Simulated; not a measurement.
The relaxed structure here is a generated cell of Si2W: the first start was made by placing the elements on the sites of a structure type, and the end was not matched to a known phase here, so it may be hypothetical. Known forms of Si2W include space group No. 139.

A relaxed structure of Si2W. Computed with r2SCAN (plane waves to 500 eV, PAW, scalar-relativistic).

```cif
data_Si4W2
_chemical_formula_sum 'W2 Si4'
_space_group_name_H-M_alt 'P 1'
_space_group_IT_number 1
_cell_length_a 6.34369
_cell_length_b 6.34369
_cell_length_c 4.15733
_cell_angle_alpha 90.000
_cell_angle_beta 90.000
_cell_angle_gamma 150.693
loop_
_space_group_symop_operation_xyz
  'x, y, z'
loop_
_atom_site_label
_atom_site_type_symbol
_atom_site_fract_x
_atom_site_fract_y
_atom_site_fract_z
_atom_site_occupancy
W1 W 0.60072 0.39928 0.25000 1
W2 W 0.39928 0.60072 0.75000 1
Si1 Si 0.26577 0.73423 0.25000 1
Si2 Si 0.73423 0.26577 0.75000 1
Si3 Si 0.93539 0.06461 0.25000 1
Si4 Si 0.06461 0.93539 0.75000 1
```

Question: Determine the symmetry and give the standard cell with its independent sites.

Answer: Space group Cmcm (No. 63); a = 3.210 Å, b = 12.275 Å, c = 4.157 Å, α = β = γ = 90.00°

| atom | site | symmetry | x | y | z |
|---|---|---|---|---|---|
| W | 4c | m2m | 0.0000 | 0.3993 | 0.2500 |
| Si | 4c | m2m | 0.0000 | 0.7342 | 0.2500 |
| Si | 4c | m2m | 0.0000 | 0.0646 | 0.2500 |

Question: Give the shortest distances between elements (the closest pairs, up to four, under 3.6 Å).

Answer: Si–W 2.58 Å; Si–Si 2.61 Å; W–W 3.21 Å.

```yaml
volume_per_atom: 13.65 Å³
band_gap: zero (metallic)
Density of states at the Fermi level: about 0.27 states/eV/atom (0.05 eV Fermi–Dirac broadening, 12×12×9 k-mesh)
```

No spin polarisation in the result.

The run could not lose the symmetry of its start, so the end can be a saddle point.
